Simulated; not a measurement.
The computed numbers are results of PBEsol, scalar-relativistic (no spin polarisation) in a plane-wave PAW code at 600 eV, Γ-centred 6×6×6 mesh, 0.05 eV Gaussian smearing; PAW files: the program's generated set soft_2.

A crystal of composition XSn3, relaxed at this level of theory, gives this pattern between 10° and 80°.

Cu Kα1 powder pattern (kinematic, no thermal factors).
2θ (°) (relative intensity): 17.76 (8), 25.22 (7), 31.02 (100), 35.97 (51), 40.39 (4), 44.44 (3), 51.78 (36), 55.18 (2), 58.44 (2), 61.59 (42), 64.66 (12), 67.64 (1), 70.56 (2), 76.27 (6), 79.06 (2)

Problem. Which lattice and cell does the pattern come from?

Solution. Cubic, space group Pm-3m (No. 221), a = 4.990 Å, b = 4.990 Å, c = 4.990 Å, α = 90.00°, β = 90.00°, γ = 90.00°. The line positions fix the lattice at most, not the space group, and lines under 1 % of the strongest aren't listed; this is the group of the computed cell.

A compound XSn3 has these computed properties.

```
Band gap                                              : zero (metallic)
Density of states at the Fermi level                  : about 0.2 states/(eV·atom)
Formation energy from the elements (0 K, uncorrected) : -0.29 eV/atom (from white tin)
Bulk modulus (Birch–Murnaghan)                        : 40 GPa
```

Sites: X on 1a, Sn on 3c.

Problem. Which element is X?
A. Th
B. Ra
C. Fr
D. Ac

Solution. B. X is Ra, so the compound is RaSn3.

The structure was built from a prototype; whether the compound forms in it isn't claimed.

For elements this heavy, spin–orbit coupling would shift levels and gaps; it isn't included here.

Cost: 5 of the runs behind this (PBEsol single point; inputs of 4 atoms) took 4.3 to 16 s of wall time each (median 5 s), on 4 threads (processor not recorded). The program was a development build.
